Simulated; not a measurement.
The relaxed structure here is a generated cell of Be: the first start was made by placing the elements on the sites of a structure type, and the end was not matched to a known phase here, so it may be hypothetical. Known forms of Be include space group No. 194.

The end point of a relaxation of Be. Method: r2SCAN (plane waves to 500 eV, PAW, scalar-relativistic).

```
CELL_PARAMETERS angstrom
     -2.09892     2.09892     1.06015
      2.09892    -2.09892     1.06015
      2.09892     2.09892    -1.06015
ATOMIC_POSITIONS crystal
  Be 0.75000 0.25000 0.50000
  Be 0.00000 0.00000 0.00000
```

### Question
Find the space group and the Wyckoff positions (tolerance 0.01 Å).

### Answer
Space group I4₁/amd, origin choice 1 (No. 141); a = b = 4.1978 Å, c = 2.1203 Å, α = β = γ = 90.00°

```
atom  site  symmetry       x       y       z
----  ----  --------  ------  ------  ------
Be      4a      -4m2  0.0000  0.0000  0.0000
```

This is the AFLOW prototype A_tI4_141_a (A5, as in Sn).

### Question
Give the shortest distances between elements (the closest pairs, up to four, under 3.6 Å).

### Answer
Be–Be 2.12 Å.

```json
{
 "volume_per_atom": "9.34 Å³",
 "band_gap": "no gap (metallic)",
 "Density of states at the Fermi level": "about 0.23 states/eV/atom (0.05 eV Fermi–Dirac broadening, 24×24×24 k-mesh)"
}
```

No spin polarisation in the result.

The run could not lose the symmetry of its start, so the end can be a saddle point.

All atoms sit on sites fixed by symmetry, so only the cell could relax.
